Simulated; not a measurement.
Mo5SiB2 (space group I4/mcm)

```xyz
16
Lattice="-2.9991 2.9991 5.5104 2.9991 -2.9991 5.5104 2.9991 2.9991 -5.5104" Properties=species:S:1:pos:R:3 pbc="T T T"
Si     0.0000     0.0000     8.2656
Si     0.0000     0.0000     2.7552
B      2.2704    -0.7287     5.5104
B      0.7287     3.7277     0.0000
B      0.7287     2.2704     5.5104
B      2.2704     0.7287     0.0000
Mo     0.0000     0.0000     0.0000
Mo     0.0000     0.0000     5.5104
Mo     2.0136     0.9854     7.0461
Mo     0.9854     2.0136    -1.5357
Mo    -0.9854     2.0136     7.0461
Mo     3.9845     0.9854    -1.5357
Mo     0.9854     2.0136     1.5357
Mo     2.0136     0.9854     3.9747
Mo     3.9845     0.9854     1.5357
Mo    -0.9854     2.0136     3.9747
```

The slice is a (001) plane (indices of the conventional cell) through the point (0.025, 0.525, 0.829) (fractional), spanned by u = [101] and v = [011] in vectors of this cell: u (6.00 Å) and v (6.00 Å, at 90° to u). It covers one period; positions are fractions (u, v).

Level of theory: PBEsol (plane waves to 420 eV, PAW, scalar-relativistic). k mesh 9×9×9. Inside the PAW spheres the values are not all-electron values, and peaks at nuclei hang on which shells count as valence. Mo5SiB2 is run without spin polarisation. Mo5SiB2 was relaxed with its symmetry unable to fall.

Q: Sketch the valence electron density on this plane as a map.

A: 
```
|@@#-.  ...      .-#@|
|%#+:.....       .:+#|
|=-:......   .::...:-|
|.    ......:=**=:...|
|     .....:=%@@#=.  |
|   ....  .:*@@@@*:  |
| .-==-.   :*@@@@*:  |
|.-*%%*-.  .+%@@%=.  |
|:*@@@%+.   :+**=:   |
|:*@@@@*:    .:::.   |
|:*@@@%+:      ...  .|
|.-*%%*-.       .....|
|..-==-:..::..  .....|
|   ....:-+*+-...... |
|      .-*%@%*-..... |
|.     .=%@@@%=.  ...|
|=-:   .=%@@@%=.  .:-|
|%#+:   -*@@@*-   :+#|
|@@#-   .-***-.   -#@|
|@@%=.  ..:::.   .=%@|
```
Scale: ten equal steps from -0.66 (start of ' ') to 0.82 (end of '@'), in the order ' .:-=+*#%@'. Values: log₁₀ of the valence density in e/Å³. The map has 20 points along u (one character each, u = 0 at the left) and 20 along v (v = 0 in the bottom row). The scale is logarithmic, as a density can span decades between atoms and voids.
